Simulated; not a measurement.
Notes on a calculation: YTh

Method: PBEsol, scalar-relativistic; no spin polarisation; PAW, 420 eV, Γ-centred 10×10×10 mesh, 0.05 eV Gaussian smearing. The datasets are the program's generated set soft_2.

The chain of runs began from a structure of the Materials Project database, expanded in volume; all values here are this work's own. Such entries can be computed or ordered models and not known phases.

The start:

```cif
data_structure
_symmetry_space_group_name_H-M 'P 1'
_symmetry_Int_Tables_number 1
_cell_length_a 6.2831
_cell_length_b 6.2831
_cell_length_c 6.2831
_cell_angle_alpha 34.141
_cell_angle_beta 34.141
_cell_angle_gamma 34.141
_cell_volume 69.66
loop_
_atom_site_label
_atom_site_type_symbol
_atom_site_fract_x
_atom_site_fract_y
_atom_site_fract_z
_atom_site_occupancy
Th1 Th 0.00000 0.00000 0.00000 1
Y1 Y 0.50000 0.50000 0.50000 1
```

The runs in order:

```tsv
run	level	k-mesh	kind	V (Å³/atom)	P (GPa)	E − E(final) (meV/atom)	gap on the mesh (eV)
1	PBEsol	6×6×6	fixed cell	34.83	-5.7	–	metal
2	PBEsol	6×6×6	shape and atoms relaxed, volume fixed	34.83	-5.7	–	metal
3	PBEsol	6×6×6	shape and atoms relaxed, volume fixed	33.51	-4.3	–	metal
4	PBEsol	6×6×6	shape and atoms relaxed, volume fixed	31.83	-2.4	–	metal
5	PBEsol	6×6×6	shape and atoms relaxed, volume fixed	30.48	-0.4	–	metal
6	PBEsol	10×10×10	shape and atoms relaxed, volume fixed	30.48	-0.2	0.0	metal
```

At this volume the pressure is -0.20 GPa; it isn't quite the equilibrium of this level of theory.

The final structure (symmetry read at 0.01 Å). The structure is trigonal, space group R-3m (No. 166). The conventional cell has a = 3.525 Å, b = 3.525 Å, c = 16.995 Å, α = 90.00°, β = 90.00°, γ = 120.00°. Around Th (site symmetry -3m) lie 6 Y at 3.49 Å and 6 Th at 3.52 Å. Y (site symmetry -3m) has 6 Th at 3.49 Å and 6 Y at 3.52 Å as nearest neighbours. (Neighbours are counted to 15 % beyond the shortest distance.)

At the final geometry the gap, band path included, is zero (metallic). The runs in the table took roughly 0.9 core-minutes.

**Why it comes out so.**

The calculation's cell holds 23 valence electrons, an odd number. Without magnetic order each band takes two, so one stays part-filled and the crystal must be a metal. (Only strong correlation, outside this picture, could make a Mott insulator of it.)

Scalar-relativistic only: spin–orbit splittings of the heavy atoms' levels are missing.
